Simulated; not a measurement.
Values for one crystal, relaxed and computed with an electronic-structure code at the PBEsol level (PAW); other levels are named.

| Item | Value |
|---|---|
| Volume per atom | 10.26 Å³ |
| Electronic character | metallic (no gap) |
| Elastic constants (relaxed ions, GPa) | C11 = 808, C12 = 182, C44 = 123 |
| Pressure derivative B′ | 4.3 |
| Hill bulk and shear moduli | 390 and 181 GPa |
| Density of states at the Fermi level | 0.54 states/eV per atom (mean over ±0.08 eV) |
| Formation energy from the elements (no fitted shifts) | 0.21 eV/atom |

Question: Which of these materials gives this?
A. WC, rock salt
B. BeTe, rock salt
C. TaC, zinc blende
D. ZrN, rock salt

Answer: A, WC, rock salt

Space group Fm-3m (rock salt). The first step of the workflow began from a Materials Project structure, measured or hypothetical; the Crystallography Open Database copy checked does not list it. It is not the phase usual at ambient conditions (space group No. 187). Symmetry was held in the PBEsol relaxation; whether a distortion lowers the energy is not shown. The run is not spin-polarised. Its formation energy is positive at this level, so the cell may be metastable or incomplete. As this level gives no gap, shear constants depend on the k-mesh and smearing (Fermi–Dirac, 0.1 eV here). The references are the lowest solids computed at this level, not always the standard phases. Spin–orbit coupling is left out wherever it is not named.

Potentials: the earlier of the program's two PAW sets. The files were generated under PBE; for other functionals the program regenerates the frozen cores, and for LDA and PBEsol the local potential too.
